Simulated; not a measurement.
A run. Input:

Input:
```yaml
crystal:
  lattice:
    - [0.0, 3.0076980581, 3.0076980581]
    - [3.0076980581, 0.0, 3.0076980581]
    - [3.0076980581, 3.0076980581, 0.0]
  atoms:
    - { symbol: Ge, position: [0.0, 0.0, 0.0] }
    - { symbol: Te, position: [0.5, 0.5, 0.5] }
kpoints:
  mp_grid: { grid: [8, 8, 8] }
hamiltonian:
  xc: pbe
  pseudopotentials: { kind: paw }
scf:
  occupations: { method: fixed }
elastic: { mode: relaxed_ion, stencil: two_point, amplitude: 0.005, f_tol: 0.0005 }
```

Output (shortened):

```
Pseudopotential: Ge, paw, valence charge 14
Pseudopotential: Te, paw, valence charge 16
Functional definition: PBE
Crystal: 2 atoms, lattice volume = 54.417 Å³
Basis set: ecut = 420 eV, 1067 PW (Γ), exchange–correlation on 60×60×60 points (8 copies of the dense FFT grid, shifted against one another)
Bands: 19, of which v1, the nominal top of the filled ones, is band 15 counted from 1 (14 counted from 0)
Symmetry: 48 space group operations
Space group: Fm-3m (ITA 225), of the structure as read, at distance tolerance 3.8e-5 Å
k-points: 29 of 512
SCF iter   1: F=—  HF=-11275.086163 eV  |F-HF|=—  |Δ(HF+E_count)|=         —  Δρ=1.67e-3  dr2=2.59e-3  ethr=1.77e-3  ⟨swp⟩=4.8  Hψ=2303  notcnv=0  defer=53
preconditioner: auto → none
SCF iter   2: F=—  HF=-11275.084751 eV  |F-HF|=—  |Δ(HF+E_count)|=   1.41e-3  Δρ=6.61e-4  dr2=3.31e-4  ethr=8.63e-6  ⟨swp⟩=3.2  Hψ=1313  notcnv=0  defer=53
SCF iter   3: F=—  HF=-11275.084693 eV  |F-HF|=—  |Δ(HF+E_count)|=   5.84e-5  Δρ=3.72e-4  dr2=3.59e-5  ethr=1.10e-6  ⟨swp⟩=2.9  Hψ=1001  notcnv=0  defer=53
SCF iter   4: F=—  HF=-11275.084749 eV  |F-HF|=—  |Δ(HF+E_count)|=   5.64e-5  Δρ=7.80e-5  dr2=2.78e-6  ethr=1.20e-7  ⟨swp⟩=2.0  Hψ=995  notcnv=0  defer=38
SCF iter   5: F=—  HF=-11275.084748 eV  |F-HF|=—  |Δ(HF+E_count)|=   1.36e-6  Δρ=3.17e-5  dr2=4.08e-7  ethr=9.27e-9  ⟨swp⟩=2.0  Hψ=853  notcnv=0
SCF iter   6: F=—  HF=-11275.084748 eV  |F-HF|=—  |Δ(HF+E_count)|=   4.01e-7  Δρ=3.44e-5  dr2=6.86e-7  ethr=1.36e-9  ⟨swp⟩=2.0  Hψ=987  notcnv=0
SCF iter   7: F=—  HF=-11275.084748 eV  |F-HF|=—  |Δ(HF+E_count)|=   4.41e-7  Δρ=1.68e-5  dr2=1.66e-7  ethr=1.36e-9  ⟨swp⟩=2.0  Hψ=986  notcnv=0
SCF iter   8: F=—  HF=-11275.084748 eV  |F-HF|=—  |Δ(HF+E_count)|=   1.31e-7  Δρ=3.92e-6  dr2=9.21e-9  ethr=5.52e-10  ⟨swp⟩=2.0  Hψ=986  notcnv=0
SCF iter  11: F=-11275.084748 eV  HF=-11275.084748 eV  |F-HF|=7.28e-12  |Δ(HF+E_count)|=  1.82e-12  Δρ=1.82e-9  dr2=4.14e-15  ethr=1.00e-12  ⟨swp⟩=7.3  Hψ=2772  notcnv=0
SCF 1 converged in 11 iterations: F = -11275.084748 eV  dr2 = 4.14e-15
Crystal: 2 atoms, lattice volume = 54.145 Å³
Symmetry: 16 space group operations
k-points: 59 of 512
iter 1 solved again at ethr=1.95e-7 eV; its pass at ethr=3.10e-3 eV (dr2=5.84e-5 eV) is discarded
SCF iter   1: F=—  HF=-11275.084135 eV  |F-HF|=—  |Δ(HF+E_count)|=         —  Δρ=2.79e-4  dr2=7.07e-5  ethr=1.95e-7  ⟨swp⟩=3.0  Hψ=6273  notcnv=0  defer=113
preconditioner: auto → none
SCF iter   2: F=—  HF=-11275.084119 eV  |F-HF|=—  |Δ(HF+E_count)|=   1.60e-5  Δρ=1.06e-4  dr2=8.61e-6  ethr=1.95e-7  ⟨swp⟩=2.0  Hψ=1375  notcnv=0  defer=38
SCF iter   3: F=—  HF=-11275.084120 eV  |F-HF|=—  |Δ(HF+E_count)|=   4.64e-7  Δρ=4.55e-5  dr2=1.41e-6  ethr=2.87e-8  ⟨swp⟩=2.3  Hψ=1627  notcnv=0  defer=11
SCF iter   4: F=—  HF=-11275.084119 eV  |F-HF|=—  |Δ(HF+E_count)|=   8.81e-7  Δρ=8.64e-6  dr2=3.13e-8  ethr=4.69e-9  ⟨swp⟩=2.0  Hψ=1369  notcnv=0  defer=2
SCF iter   5: F=—  HF=-11275.084119 eV  |F-HF|=—  |Δ(HF+E_count)|=   1.68e-8  Δρ=1.03e-6  dr2=4.96e-10  ethr=1.04e-10  ⟨swp⟩=2.9  Hψ=1929  notcnv=0  defer=2
SCF iter   6: F=—  HF=-11275.084119 eV  |F-HF|=—  |Δ(HF+E_count)|=  2.02e-10  Δρ=2.28e-7  dr2=1.59e-11  ethr=1.65e-12  ⟨swp⟩=2.0  Hψ=2006  notcnv=0  defer=2
SCF iter   7: F=—  HF=-11275.084119 eV  |F-HF|=—  |Δ(HF+E_count)|=  2.55e-11  Δρ=4.30e-8  dr2=8.41e-13  ethr=5.31e-14 (applied; sched 1.00e-12)  ⟨swp⟩=2.0  Hψ=1416  notcnv=0  defer=2
SCF iter   8: F=-11275.084119 eV  HF=-11275.084119 eV  |F-HF|=1.82e-12  |Δ(HF+E_count)|=  5.46e-12  Δρ=3.36e-9  dr2=4.16e-15  ethr=1.00e-12  ⟨swp⟩=5.0  Hψ=4261  notcnv=0
SCF 2 converged in 8 iterations: F = -11275.084119 eV  dr2 = 4.16e-15
Crystal: 2 atoms, lattice volume = 54.689 Å³
iter 1 solved again at ethr=1.62e-8 eV; its pass at ethr=3.10e-3 eV (dr2=4.86e-6 eV) is discarded
SCF iter   1: F=—  HF=-11275.080703 eV  |F-HF|=—  |Δ(HF+E_count)|=         —  Δρ=5.89e-4  dr2=4.80e-6  ethr=1.62e-8  ⟨swp⟩=1.6  Hψ=4741  notcnv=0  defer=62
preconditioner: auto → none
SCF iter   2: F=—  HF=-11275.083276 eV  |F-HF|=—  |Δ(HF+E_count)|=   2.57e-3  Δρ=2.94e-4  dr2=1.13e-6  ethr=1.60e-8  ⟨swp⟩=2.0  Hψ=1457  notcnv=0  defer=72
SCF iter   3: F=—  HF=-11275.084099 eV  |F-HF|=—  |Δ(HF+E_count)|=   8.23e-4  Δρ=6.81e-5  dr2=2.05e-7  ethr=3.76e-9  ⟨swp⟩=2.0  Hψ=1451  notcnv=0  defer=46
SCF iter   4: F=—  HF=-11275.084139 eV  |F-HF|=—  |Δ(HF+E_count)|=   4.06e-5  Δρ=1.41e-5  dr2=3.42e-8  ethr=6.82e-10  ⟨swp⟩=2.0  Hψ=1412  notcnv=0  defer=49
SCF iter   5: F=—  HF=-11275.084141 eV  |F-HF|=—  |Δ(HF+E_count)|=   1.52e-6  Δρ=3.40e-6  dr2=1.28e-9  ethr=1.14e-10  ⟨swp⟩=2.0  Hψ=1706  notcnv=0  defer=49
SCF iter   6: F=—  HF=-11275.084141 eV  |F-HF|=—  |Δ(HF+E_count)|=   8.95e-8  Δρ=6.23e-7  dr2=1.18e-10  ethr=4.26e-12  ⟨swp⟩=2.0  Hψ=1711  notcnv=0  defer=49
SCF iter   7: F=—  HF=-11275.084141 eV  |F-HF|=—  |Δ(HF+E_count)|=   2.03e-9  Δρ=9.11e-8  dr2=4.74e-12  ethr=3.93e-13 (applied; sched 1.00e-12)  ⟨swp⟩=2.0  Hψ=1416  notcnv=0  defer=49
SCF iter   8: F=—  HF=-11275.084141 eV  |F-HF|=—  |Δ(HF+E_count)|=  2.55e-11  Δρ=1.87e-8  dr2=3.04e-13  ethr=1.58e-14 (applied; sched 1.00e-12)  ⟨swp⟩=2.0  Hψ=1414  notcnv=0  defer=49
SCF iter   9: F=-11275.084141 eV  HF=-11275.084141 eV  |F-HF|=1.82e-12  |Δ(HF+E_count)|=  3.64e-12  Δρ=1.55e-9  dr2=7.55e-16  ethr=1.00e-12  ⟨swp⟩=4.9  Hψ=3694  notcnv=0
SCF 3 converged in 9 iterations: F = -11275.084141 eV  dr2 = 7.55e-16
Crystal: 2 atoms, lattice volume = 54.416 Å³
Symmetry: 8 space group operations
k-points: 95 of 512
iter 1 solved again at ethr=9.01e-9 eV; its pass at ethr=3.10e-3 eV (dr2=2.70e-6 eV) is discarded
SCF iter   1: F=—  HF=-11275.084635 eV  |F-HF|=—  |Δ(HF+E_count)|=         —  Δρ=5.45e-5  dr2=2.29e-6  ethr=9.01e-9  ⟨swp⟩=3.0  Hψ=10209  notcnv=0  defer=180
preconditioner: auto → none
SCF iter   2: F=—  HF=-11275.084638 eV  |F-HF|=—  |Δ(HF+E_count)|=   3.43e-6  Δρ=2.51e-5  dr2=2.99e-7  ethr=7.63e-9  ⟨swp⟩=2.0  Hψ=2189  notcnv=0  defer=180
SCF iter   3: F=—  HF=-11275.084638 eV  |F-HF|=—  |Δ(HF+E_count)|=   2.00e-7  Δρ=6.33e-6  dr2=1.29e-8  ethr=9.95e-10  ⟨swp⟩=2.0  Hψ=2280  notcnv=0  defer=180
SCF iter   4: F=—  HF=-11275.084638 eV  |F-HF|=—  |Δ(HF+E_count)|=   1.77e-8  Δρ=1.21e-6  dr2=2.07e-9  ethr=4.30e-11  ⟨swp⟩=2.0  Hψ=2280  notcnv=0  defer=180
SCF iter   5: F=—  HF=-11275.084638 eV  |F-HF|=—  |Δ(HF+E_count)|=  6.97e-10  Δρ=1.81e-7  dr2=7.02e-12  ethr=6.91e-12  ⟨swp⟩=2.3  Hψ=2360  notcnv=0  defer=180
SCF iter   6: F=—  HF=-11275.084638 eV  |F-HF|=—  |Δ(HF+E_count)|=  9.09e-12  Δρ=4.93e-8  dr2=6.75e-13  ethr=2.34e-14 (applied; sched 1.00e-12)  ⟨swp⟩=2.0  Hψ=3086  notcnv=0  defer=180
SCF iter   7: F=—  HF=-11275.084638 eV  |F-HF|=—  |Δ(HF+E_count)|=    0.00e0  Δρ=1.55e-8  dr2=6.26e-14  ethr=1.00e-12  ⟨swp⟩=5.1  Hψ=6848  notcnv=0
SCF iter   8: F=-11275.084638 eV  HF=-11275.084638 eV  |F-HF|=3.64e-12  |Δ(HF+E_count)|=  5.46e-12  Δρ=2.89e-9  dr2=4.13e-15  ethr=1.00e-12  ⟨swp⟩=4.0  Hψ=5912  notcnv=0
SCF 4 converged in 8 iterations: F = -11275.084638 eV  dr2 = 4.13e-15
Crystal: 2 atoms, lattice volume = 54.416 Å³
iter 1 solved again at ethr=8.28e-9 eV; its pass at ethr=3.10e-3 eV (dr2=2.49e-6 eV) is discarded
SCF iter   1: F=—  HF=-11275.082798 eV  |F-HF|=—  |Δ(HF+E_count)|=         —  Δρ=4.50e-4  dr2=2.47e-6  ethr=8.28e-9  ⟨swp⟩=1.2  Hψ=7499  notcnv=0  defer=98
preconditioner: auto → none
SCF iter   2: F=—  HF=-11275.084209 eV  |F-HF|=—  |Δ(HF+E_count)|=   1.41e-3  Δρ=2.25e-4  dr2=6.15e-7  ethr=8.24e-9  ⟨swp⟩=2.0  Hψ=2312  notcnv=0  defer=122
SCF iter   3: F=—  HF=-11275.084631 eV  |F-HF|=—  |Δ(HF+E_count)|=   4.22e-4  Δρ=3.18e-5  dr2=1.23e-7  ethr=2.05e-9  ⟨swp⟩=2.0  Hψ=2279  notcnv=0  defer=139
SCF iter   4: F=—  HF=-11275.084638 eV  |F-HF|=—  |Δ(HF+E_count)|=   7.44e-6  Δρ=5.31e-6  dr2=6.22e-9  ethr=4.10e-10  ⟨swp⟩=2.0  Hψ=2264  notcnv=0  defer=139
SCF iter   5: F=—  HF=-11275.084638 eV  |F-HF|=—  |Δ(HF+E_count)|=   1.87e-7  Δρ=8.07e-7  dr2=7.96e-11  ethr=2.07e-11  ⟨swp⟩=2.0  Hψ=2747  notcnv=0  defer=139
SCF iter   6: F=—  HF=-11275.084638 eV  |F-HF|=—  |Δ(HF+E_count)|=   3.34e-9  Δρ=2.19e-7  dr2=1.70e-11  ethr=2.65e-13 (applied; sched 1.00e-12)  ⟨swp⟩=2.0  Hψ=2752  notcnv=0  defer=139
SCF iter   7: F=—  HF=-11275.084638 eV  |F-HF|=—  |Δ(HF+E_count)|=  8.91e-11  Δρ=4.21e-8  dr2=9.02e-13  ethr=5.67e-14 (applied; sched 1.00e-12)  ⟨swp⟩=2.0  Hψ=2280  notcnv=0  defer=139
SCF iter   8: F=-11275.084638 eV  HF=-11275.084638 eV  |F-HF|=5.46e-12  |Δ(HF+E_count)|=  1.09e-11  Δρ=1.06e-8  dr2=9.34e-14  ethr=1.00e-12  ⟨swp⟩=5.0  Hψ=6257  notcnv=0
SCF 5 converged in 8 iterations: F = -11275.084638 eV  dr2 = 9.34e-14
SCF converged after 11 iterations
Free energy (F): -11275.084748 eV
Harris-Foulkes:  -11275.084748 eV  (|F-HF|=7.28e-12)
Internal energy: -11275.084748 eV  (E = F + TS)
E sigma→0 (E₀):  -11275.084748 eV
Fermi energy:    9.129442 eV
--- Per-component energies (eV) ---
  E_band       = -395.899276
  E_kinetic    = 289.137909
  E_local      = -3515.676915  (includes V_loc(G=0)·N_el)
  E_nonlocal   = 103.266697
  E_hartree    = 1789.122097
  E_xc         = -199.313721
  E_vxc        = -167.802090  (∫ρ·V_xc dr)
  E_paw        = -6676.891165  (= ΣΔE_a)
  E_vpaw       = -683.069207  (= ΣTr[D̂ρ^β])
  E_aug_tail   = 0.000133  (compensation charges beyond the density's cutoff)
  E_ewald      = -3064.729784
  E_smearing   =  0.000000  (= −TS)
  E_closure    = 0.000000  (closes the sum)
  Σ components = -11275.084748   (vs F -11275.084748, Δ=0.00e0)
  [band-id]    e_kinetic+e_local+e_nonlocal+2·e_hartree+e_vxc+e_vpaw+e_augmentation_tail = -395.899277   (vs E_band -395.899276, Δ=-1.17e-6)
--- Forces (eV/Å), atoms counted from 1 ---
  atom   1  Ge     0.00000000     0.00000000     0.00000000
  atom   2  Te     0.00000000     0.00000000     0.00000000
  max |Σ_I F_I| component: 0.0 eV/Å
--- Stress (GPa, compression-positive) ---
        0.000939       0.000000       0.000000
        0.000000       0.000939       0.000000
        0.000000       0.000000       0.000939
  P = ⅓ Tr σ = 0.0009 GPa (0.009 kbar)
--- Band table (eV; the first three rows and the last of 29) ---
  k-point 0: bands = ["-27.6403", "-27.6403", "-27.6381", "-27.6381", "-27.6381", "-15.7466", "-15.7466", "-15.7435", "-15.7435", "-15.7435", "-3.8176", "4.2722", "7.5025", "7.5025", "7.5025", "12.7210", "12.7210", "12.7210", "14.6090"]
  k-point 1: bands = ["-27.6403", "-27.6403", "-27.6380", "-27.6379", "-27.6379", "-15.7468", "-15.7468", "-15.7434", "-15.7433", "-15.7433", "-3.6594", "3.5853", "7.5222", "7.5222", "7.8834", "12.0321", "12.0321", "12.1606", "14.5450"]
  k-point 2: bands = ["-27.6403", "-27.6403", "-27.6378", "-27.6374", "-27.6374", "-15.7476", "-15.7476", "-15.7433", "-15.7426", "-15.7426", "-3.2019", "2.2193", "7.6087", "7.6087", "8.4322", "10.8691", "10.8691", "11.1303", "15.0706"]
  k-point 28: bands = ["-27.6408", "-27.6397", "-27.6373", "-27.6373", "-27.6358", "-15.7501", "-15.7470", "-15.7425", "-15.7425", "-15.7404", "-1.6138", "1.0314", "4.4320", "4.4320", "8.7494", "10.1086", "14.8769", "14.8769", "15.3918"]
--- Elastic constants: 2 strain directions × 2 members + reference (group order 48) ---
  dense FFT box of the reference and of every strained cell: 30×30×30
  strains applied: 11, 23; error gains: componentwise 1.00 (the most a stress slope's error grows in a printed constant), spectral 1.73 (1 for all six strains …
  C = ∂σ_k/∂η_j (tension-positive GPa; Voigt order 11 22 33 23 13 12):
       146.214      0.483      0.483      0.000      0.000      0.000
         0.483    146.214      0.483      0.000      0.000      0.000
         0.483      0.483    146.214      0.000      0.000      0.000
         0.000      0.000      0.000     26.953      0.000      0.000
         0.000      0.000      0.000      0.000     26.953      0.000
         0.000      0.000      0.000      0.000      0.000     26.953
  reference stress σ⁰ (GPa):     -0.001     -0.001     -0.001      0.000      0.000      0.000
  C* (energy form; C + prestress term) asymmetry max|C*_kj − C*_jk| = 2.776e-15 GPa — a small one proves nothing (zero by symmetry where the batch's group is …
  moduli (Voigt/Reuss/Hill, GPa): K = 49.06/49.06/49.06   G = 45.32/36.04/40.68   E = 95.61   ν = 0.175
  mechanically stable: yes (min eigenvalue of sym C = 26.95 GPa)
  where every solve meets its electron count the energy-path curvature estimates C_jj along a normal strain and C_jj − ¼(σ⁰_aa + σ⁰_bb) along a shear (ab), of …
  strain η (Voigt 11):  stress-route row diagonal C_11 = 146.21 GPa, energy-path curvature d²(F+E_count+ΔE)/dδ²/Ω₀ = 145.78 GPa
         δ    σ_11 (GPa)             F (eV)   n_scf  n_hpsi   n_pw
    -5.000e-3      -0.7548      -11275.0841188       8   21200   1067   relax 0 steps, max|allowed force component| 0.0 eV/Å
     5.000e-3       0.7074      -11275.0841407       9   19946   1098   relax 0 steps, max|allowed force component| 0.0 eV/Å
  strain η (Voigt 23):  stress-route row diagonal C_44 = 26.95 GPa, energy-path curvature d²(F+E_count+ΔE)/dδ²/Ω₀ = 26.43 GPa
         δ    σ_23 (GPa)             F (eV)   n_scf  n_hpsi   n_pw
    -5.000e-3      -0.1348      -11275.0846384       8   36684   1074   relax 0 steps, max|allowed force component| 0.0 eV/Å
     5.000e-3       0.1348      -11275.0846384       8   29910   1074   relax 0 steps, max|allowed force component| 0.0 eV/Å
```

Cost: very roughly 20 core-seconds on shared cores.

This is a known high-temperature phase of the composition, computed here at zero pressure and temperature. The PBE relaxation kept the symmetry of its start. At this level the phase is dynamically unstable (imaginary phonons). Spin–orbit coupling is left out wherever it is not named.

Potentials: the later of the program's two PAW sets.

The program is a plane-wave DFT code.
